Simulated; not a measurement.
TiO₂:
Space group P2₁/c (No. 14); a = 4.7811 Å, b = 4.8616 Å, c = 5.0026 Å, α = 90.00°, β = 100.07°, γ = 90.00°

| atom | site | symmetry | x | y | z |
|---|---|---|---|---|---|
| Ti | 4e | 1 | 0.2786 | 0.0550 | 0.2137 |
| O | 4e | 1 | 0.5562 | 0.2586 | 0.0307 |
| O | 4e | 1 | 0.0652 | 0.3278 | 0.3468 |

Relaxed with the unnamed program at the PBEsol level (PAW). Indices refer to the conventional cell of P2_1/c, a = 4.7811 Å, b = 4.8616 Å, c = 5.0026 Å, α = γ = 90.00°, β = 100.07°.

Problem. Simulate the powder diffraction pattern (Cu Kα, λ = 1.54184 Å; lines above 1 %) up to 2θ = 90°.

Solution. Simulated powder pattern, Cu Kα, λ = 1.54184 Å (kinematic, ideal powder, no thermal factors, no anomalous dispersion; the 30 strongest lines at most, above 1 %, up to 2θ = 90°):

```tsv
2θ (°)	d (Å)	I/Imax (%)	hkl
18.85	4.707	7.0	(100)
25.75	3.460	16	(011)
26.35	3.382	19	(110)
30.12	2.967	100	(-1 1 1)
33.99	2.638	52	(111)
36.48	2.463	17	(002)
38.24	2.354	5.7	(200)
41.42	2.180	6.9	(021)
43.78	2.068	13	(-2 1 1)
44.40	2.041	4.8	(102)
44.43	2.039	11	(-1 2 1)
48.38	1.882	20	(112)
48.61	1.873	6.8	(-2 0 2)
52.93	1.730	18	(022)
54.19	1.693	16	(-1 2 2)
54.25	1.691	23	(220)
55.17	1.665	11	(-2 2 1)
58.82	1.570	12	(202)
59.41	1.556	7.8	(-1 1 3)
59.42	1.556	8.0	(013)
60.04	1.541	6.7	(221)
60.41	1.532	12	(130)
61.85	1.500	7.0	(-3 1 1)
64.61	1.443	10	(-3 0 2)
64.73	1.440	6.8	(131)
66.31	1.410	4.6	(-2 1 3)
66.34	1.409	5.2	(113)
68.64	1.367	9.4	(311)
76.46	1.246	5.0	(-1 0 4)
81.59	1.180	7.2	(041)
```

The workflow started from a Materials Project entry (that database holds measured and hypothetical structures alike); the Crystallography Open Database files this formula in space group No. 14, but the cells were not matched. It is not the phase usual at ambient conditions (space group No. 61, 136, 141). The cell was relaxed with PBEsol under the symmetry of its start; whether a distortion lowers the energy is not shown. No spin polarisation was allowed.

Potentials: the earlier of the program's two PAW sets. The files were generated under PBE; for other functionals the program regenerates the frozen cores, and for LDA and PBEsol the local potential too.
